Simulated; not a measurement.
Consider the following.

HfGeO:
```yaml
crystal:
  lattice:
    - [3.38269, 0.00000, 0.00000]
    - [0.00000, 3.38269, 0.00000]
    - [0.00000, 0.00000, 7.14813]
  atoms:
    - { symbol: Hf, position: [0.00000, 0.50000, 0.68756] }
    - { symbol: Hf, position: [0.50000, 0.00000, 0.31244] }
    - { symbol: Ge, position: [0.00000, 0.00000, 0.00000] }
    - { symbol: Ge, position: [0.50000, 0.50000, 0.00000] }
    - { symbol: O, position: [0.50000, 0.00000, 0.60795] }
    - { symbol: O, position: [0.00000, 0.50000, 0.39205] }
```

This is the PBEsol-relaxed structure.

Problem. All from the unnamed program at the PBEsol level (PAW), unless another level is named. Give the electronic character.

Solution. metallic (no gap).

Problem. Predict the formation energy from the elements (no fitted shifts).

Solution. -1570 meV/atom.

Problem. What about the density of states at the Fermi level?

Solution. 0.11 states/eV per atom (mean over ±0.08 eV).

Space group P4/nmm. The start of the workflow was typed in or built on a structure type; neither database checked (COD, Materials Project) lists it. Whether it is the stable phase at ambient conditions was not checked. The cell was relaxed with PBEsol under the symmetry of its start; whether a distortion lowers the energy is not shown. No spin polarisation was allowed. The volume moved by -16 % from the start of the relaxation. The references are the lowest solids computed at this level, not always the standard phases (solids in place of the gases). Spin–orbit coupling is left out wherever it is not named.

Potentials: the earlier of the program's two PAW sets. The files were generated under PBE; for other functionals the program regenerates the frozen cores, and for LDA and PBEsol the local potential too.
